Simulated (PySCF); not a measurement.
HfO2 (SMILES [O]=[Hf]=[O]): properties at several levels of theory

| quantity | value | level | conditions |
|---|---|---|---|
| dipole moment | 10.08 D | HF/def2-TZVPD, PySCF | [1] |
| dipole moment | 8.56 D | M06-2X/def2-TZVPD, PySCF | [2] |
| dipole moment | 7.50 D | PBE/def2-TZVPD, PySCF | [1] |
| dipole moment | 7.43 D | PBE/def2-TZVPD, PySCF | [2] |
| highest occupied level | -10.31 eV | HF/def2-TZVPD, PySCF | [1] |
| highest occupied level | -8.37 eV | M06-2X/def2-TZVPD, PySCF | [2] |
| highest occupied level | -5.39 eV | PBE/def2-TZVPD, PySCF | [1] |
| highest occupied level | -5.39 eV | PBE/def2-TZVPD, PySCF | [2] |
| mean static polarisability | 37.6 bohr³ | HF/def2-TZVPD, PySCF | [1] |
| mean static polarisability | 42.6 bohr³ | M06-2X/def2-TZVPD, PySCF | [2] |
| mean static polarisability | 48.8 bohr³ | PBE/def2-TZVPD, PySCF | [2] |
| mean static polarisability | 49.4 bohr³ | PBE/def2-TZVPD, PySCF | [1] |
| orbital gap | 8.72 eV | HF/def2-TZVPD, PySCF | [1] |
| orbital gap | 5.25 eV | M06-2X/def2-TZVPD, PySCF | [2] |
| orbital gap | 1.17 eV | PBE/def2-TZVPD, PySCF | [1] |
| orbital gap | 1.18 eV | PBE/def2-TZVPD, PySCF | [2] |

[1] gas phase, geometry PBE-D3(BJ)/def2-TZVP. [2] gas phase, geometry B3LYP-D3(BJ)/def2-TZVP.

Read each number with its level of theory.
